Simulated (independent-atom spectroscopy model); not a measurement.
**Data sheet for NaSb from an independent-atom model**

Density 4.033 g/cm³ (from a cell in the Crystallography Open Database); formula mass 145 g/mol; mass fractions Na 15.9 %, Sb 84.1 %.

**Ion backscattering.** Simulated ion backscattering from a thin film (Rutherford cross sections with L'Ecuyer screening, mean atomic weights, no energy loss or resonances); ideal resolution, and atoms about as light as the ion give no peak.

Conditions: 2 MeV ⁴He ions, scattering angle 150°.

```csv
energy (keV),assignment,relative intensity,kinematic factor,cross section (b/sr)
1037,Na,4.5,0.5185,0.170
1769,Sb,100.0,0.8845,3.83
```

**Neutron scattering length density.** Calculated from tabulated bound coherent scattering lengths (real part) and cross sections, with absorption scaled as 1/v; nuclear scattering only.

Wavelength 6 Å.

```
Scattering length density                                : 1.54 × 10⁻⁶ Å⁻²
Critical q                                               : 0.00881 Å⁻¹
Absorption coefficient                                   : 0.305 cm⁻¹
Incoherent coefficient                                   : 0.0272 cm⁻¹
N × coherent cross section (no crystal structure)        : 0.0933 cm⁻¹
1/e length, absorption and incoherent                    : 30.1 mm
X-ray scattering length density at Cu Kα (rₑNΣf₁, Henke) : 29.4 × 10⁻⁶ Å⁻²
```
